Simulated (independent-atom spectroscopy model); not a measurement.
X-ray reflectivity of AlN / SrTiO₃

Calculated: specular X-ray reflectivity by Parratt recursion with Névot-Croce roughness and Henke factors; no beam divergence or background; θ is the grazing angle of incidence, not 2θ. Photon energy 8047.8 eV; layers from the top.

| layer | density (g/cm³) | thickness (nm) | roughness of its top (nm) |
| --- | --- | --- | --- |
| AlN | 2.95 | 2.65 | 0.15 |
| SrTiO₃ | 5.12 | substrate | 0.62 |

| θ (°) | log₁₀ R |
| --- | --- |
| 0.1 | -0.01 |
| 0.15 | -0.01 |
| 0.2 | -0.02 |
| 0.25 | -0.04 |
| 0.3 | -0.11 |
| 0.35 | -0.89 |
| 0.4 | -1.39 |
| 0.45 | -1.78 |
| 0.5 | -2.11 |
| 0.55 | -2.41 |
| 0.6 | -2.70 |
| 0.65 | -2.99 |
| 0.7 | -3.26 |
| 0.75 | -3.53 |
| 0.8 | -3.76 |
| 0.85 | -3.93 |
| 0.9 | -4.03 |
| 0.95 | -4.05 |
| 1 | -4.05 |
| 1.05 | -4.03 |
| 1.1 | -4.02 |
| 1.15 | -4.01 |
| 1.2 | -4.02 |
| 1.25 | -4.03 |
| 1.3 | -4.05 |
| 1.35 | -4.07 |
| 1.4 | -4.11 |
| 1.45 | -4.15 |
| 1.5 | -4.20 |
| 1.55 | -4.25 |
| 1.6 | -4.30 |
| 1.65 | -4.36 |
| 1.7 | -4.42 |
| 1.75 | -4.49 |
| 1.8 | -4.56 |
| 1.85 | -4.63 |
| 1.9 | -4.70 |
| 1.95 | -4.77 |
| 2 | -4.84 |
| 2.05 | -4.91 |
| 2.1 | -4.98 |
| 2.15 | -5.05 |
| 2.2 | -5.11 |
| 2.25 | -5.17 |
| 2.3 | -5.22 |
| 2.35 | -5.27 |
| 2.4 | -5.32 |
| 2.45 | -5.36 |
| 2.5 | -5.40 |
| 2.55 | -5.43 |

The reflectivity stays below one half from 0.35° on. Away from its ends the grid shows 1 minimum deeper than 0.02 in log₁₀ R, and log₁₀ R is -5.4 at 2.55°.
